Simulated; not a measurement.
Sr3Ca: distorted cells

The calculation used DFT PBEsol, scalar-relativistic, plane waves, PAW.

Plane waves to 420 eV, a k mesh through Γ of 8×8×8 on the computed 4-atom cell and Gaussian smearing (0.10 eV); no spin polarisation.

Reference cell:

```xyz
4
Lattice="5.9888 0.0000 0.0000 0.0000 5.9888 0.0000 0.0000 0.0000 5.9888" Properties=species:S:1:pos:R:3 pbc="T T T"
Sr    0.0000    2.9944    2.9944
Sr    2.9944    0.0000    2.9944
Sr    2.9944    2.9944    0.0000
Ca    0.0000    0.0000    0.0000
```

Each variant moves atoms of this cell by the vectors given, if any (Å), and then applies a symmetric strain (tensor components, Cartesian axes). The reference cell isn't relaxed at this level. Energies are per atom at zero smearing, counted from the lowest variant. Pressure is positive in compression.

1. strain (xx yy zz yz xz xy, %) -2.98 -2.98 -2.98 0.00 0.00 0.00
2. strain (xx yy zz yz xz xy, %) 1.63 1.63 1.63 0.00 0.00 0.00
3. strain (xx yy zz yz xz xy, %) 4.84 4.84 4.84 0.00 0.00 0.00

```tsv
result	ΔE (meV/atom)	P (GPa)
A	102.3	-2.13
B	0.0	-0.03
C	39.1	-1.50
```

(1) Which variant gave which result?

Answers

(1) A is 3, B is 1, C is 2. The pressure falls as the cell grows: from the smallest volume to the largest the variants are 1, 2, 3.

Cost: 3 timed runs behind this (PBEsol single point; inputs of 4 atoms) took 19 to 33 s of wall time each, on one thread (processor not recorded). The program was a development build.
